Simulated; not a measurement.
Consider the following.

SiMo$_{2}$N:
```yaml
crystal:
  lattice:
    - [2.92072, 0.00000, 0.00000]
    - [-1.46036, 2.52942, 0.00000]
    - [0.00000, 0.00000, 13.34445]
  atoms:
    - { symbol: Si, position: [0.33333, 0.66667, 0.75000] }
    - { symbol: Si, position: [0.66667, 0.33333, 0.25000] }
    - { symbol: Mo, position: [0.33333, 0.66667, 0.10117] }
    - { symbol: Mo, position: [0.66667, 0.33333, 0.60117] }
    - { symbol: Mo, position: [0.66667, 0.33333, 0.89883] }
    - { symbol: Mo, position: [0.33333, 0.66667, 0.39883] }
    - { symbol: N, position: [0.00000, 0.00000, 0.00000] }
    - { symbol: N, position: [0.00000, 0.00000, 0.50000] }
```
The run is spin-polarised, in the one order tried: ferromagnetic.

This is the r²SCAN-relaxed structure.

Task: All from the unnamed program at the r²SCAN level (PAW), unless another level is named. Give the Bader charges.

Result: Si -0.30, Mo +0.88, N -1.46 e.

Space group P6_3/mmc. The start of the workflow was typed in or built on a structure type; neither database checked (COD, Materials Project) lists it. Its standing as an ambient phase is unchecked. The r²SCAN relaxation kept the symmetry of its start; whether a distortion lowers the energy is not shown. Magnetic state: ferromagnetic, the only order run, not a proven ground state. Other orbital occupations within this spin state were not tried. No Hubbard U is applied.

Potentials: the earlier of the program's two PAW sets. The files were generated under PBE; for other functionals the program regenerates the frozen cores, and for LDA and PBEsol the local potential too.
